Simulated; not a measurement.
RbF:
Space group Fm-3m (No. 225); a = b = c = 5.743 Å, α = β = γ = 90.00°

```json
[
 {"atom": "Rb", "site": "4a", "symmetry": "m-3m", "x": "0.0000", "y": "0.0000", "z": "0.0000"},
 {"atom": "F", "site": "4b", "symmetry": "m-3m", "x": "0.5000", "y": "0.5000", "z": "0.5000"}
]
```
(The calculation used a cell of 2 atoms; values per cell refer to that cell.)

Relaxed with PBE. 

Problem. HSE06 on this cell (PAW) gives a gap of 7.41 eV. What does PBE give?

Solution. 5.51 eV.

Cost on shared cores: the PBE run (SCF on a 8×8×8 mesh, then bands and DOS) roughly 13 core-seconds, the HSE06 run (SCF on 6×6×6, then a few points) roughly 110 core-seconds; the tasks are unlike.

Symmetry was held in the PBE relaxation; phonons on a q-mesh show no instability. Scalar-relativistic: spin–orbit coupling is off unless named, which matters more the heavier the elements.

Potentials: the later of the program's two PAW sets.

The program is a plane-wave DFT code.
